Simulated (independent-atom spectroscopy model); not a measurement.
**X-ray reflectivity of WO₃ / GaAs**

Simulated: specular X-ray reflectivity by Parratt recursion with Névot-Croce roughness and Henke factors; no beam divergence or background; θ is the grazing angle of incidence, not 2θ. Photon energy 10000 eV; layers from the top.

```csv
layer,density (g/cm³),thickness (nm),roughness of its top (nm)
WO₃,7.15,2.05,0.68
GaAs,5.32,substrate,0.68
```

```
θ (°)  log₁₀ R
  0.1    -0.01
 0.15    -0.02
  0.2    -0.04
 0.25    -0.40
  0.3    -1.13
 0.35    -1.52
  0.4    -1.81
 0.45    -2.05
  0.5    -2.25
 0.55    -2.44
  0.6    -2.61
 0.65    -2.78
  0.7    -2.94
 0.75    -3.10
  0.8    -3.25
 0.85    -3.41
  0.9    -3.56
 0.95    -3.72
    1    -3.87
 1.05    -4.03
  1.1    -4.20
 1.15    -4.36
  1.2    -4.53
 1.25    -4.71
  1.3    -4.89
 1.35    -5.07
  1.4    -5.25
 1.45    -5.43
  1.5    -5.62
 1.55    -5.81
  1.6    -5.99
 1.65    -6.17
  1.7    -6.35
 1.75    -6.52
  1.8    -6.68
 1.85    -6.84
  1.9    -6.99
 1.95    -7.13
    2    -7.27
 2.05    -7.41
```

The reflectivity stays below one half from 0.25° on. Away from its ends the grid shows no minima deeper than 0.02 in log₁₀ R, and log₁₀ R is -7.4 at 2.05°.
